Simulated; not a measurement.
A starting guess for C2NiS2:

```yaml
crystal:
  lattice:
    - [8.75310, 0.00000, 0.00000]
    - [-4.37655, 7.58040, 0.00000]
    - [0.00000, 0.00000, 3.40000]
  atoms:
    - { symbol: C, position: [0.18601, 0.09300, 0.00000] }
    - { symbol: C, position: [0.90700, 0.09300, 0.00000] }
    - { symbol: C, position: [0.90700, 0.81399, 0.00000] }
    - { symbol: C, position: [0.81399, 0.90700, 0.00000] }
    - { symbol: C, position: [0.09300, 0.90700, 0.00000] }
    - { symbol: C, position: [0.09300, 0.18601, 0.00000] }
    - { symbol: S, position: [0.41554, 0.20777, 0.00000] }
    - { symbol: S, position: [0.79223, 0.20777, 0.00000] }
    - { symbol: S, position: [0.79223, 0.58445, 0.00000] }
    - { symbol: S, position: [0.58445, 0.79223, 0.00000] }
    - { symbol: S, position: [0.20777, 0.79223, 0.00000] }
    - { symbol: S, position: [0.20777, 0.41554, 0.00000] }
    - { symbol: Ni, position: [0.50000, 0.00000, 0.00000] }
    - { symbol: Ni, position: [0.00000, 0.50000, 0.00000] }
    - { symbol: Ni, position: [0.50000, 0.50000, 0.00000] }
```

### Question
What pressure and largest force component does r²SCAN+D4 (plane waves, PAW) find here?

### Answer
-7.0 GPa and 0.35 eV/Å.

### Question
Cell and atoms are relaxed under the start's symmetry. What changes?

### Answer
The volume shrinks by 3.2 % and the energy changes by -31 meV/atom; space group P6/mmm. Structure at the end of this first relaxation, on a coarse k-mesh:
```yaml
crystal:
  lattice:
    - [8.50805, 0.00000, 0.00000]
    - [-4.25403, 7.36819, 0.00000]
    - [0.00000, 0.00000, 3.48301]
  atoms:
    - { symbol: C, position: [0.18969, 0.09485, 0.00000] }
    - { symbol: C, position: [0.90515, 0.09485, 0.00000] }
    - { symbol: C, position: [0.90515, 0.81031, 0.00000] }
    - { symbol: C, position: [0.81031, 0.90515, 0.00000] }
    - { symbol: C, position: [0.09485, 0.90515, 0.00000] }
    - { symbol: C, position: [0.09485, 0.18969, 0.00000] }
    - { symbol: S, position: [0.42183, 0.21091, 0.00000] }
    - { symbol: S, position: [0.78909, 0.21091, 0.00000] }
    - { symbol: S, position: [0.78909, 0.57817, 0.00000] }
    - { symbol: S, position: [0.57817, 0.78909, 0.00000] }
    - { symbol: S, position: [0.21091, 0.78909, 0.00000] }
    - { symbol: S, position: [0.21091, 0.42183, 0.00000] }
    - { symbol: Ni, position: [0.50000, 0.00000, 0.00000] }
    - { symbol: Ni, position: [0.00000, 0.50000, 0.00000] }
    - { symbol: Ni, position: [0.50000, 0.50000, 0.00000] }
```

A constructed cell of the layered framework Ni3(C6S6), its flat sheets stacked eclipsed; neither database checked (COD, Materials Project) lists it. Its standing as an ambient phase is unchecked. The cell was relaxed with r²SCAN+D4 under the symmetry of its start; its stability against distortions is not shown here. The run is not spin-polarised.

Potentials: the later of the program's two PAW sets.
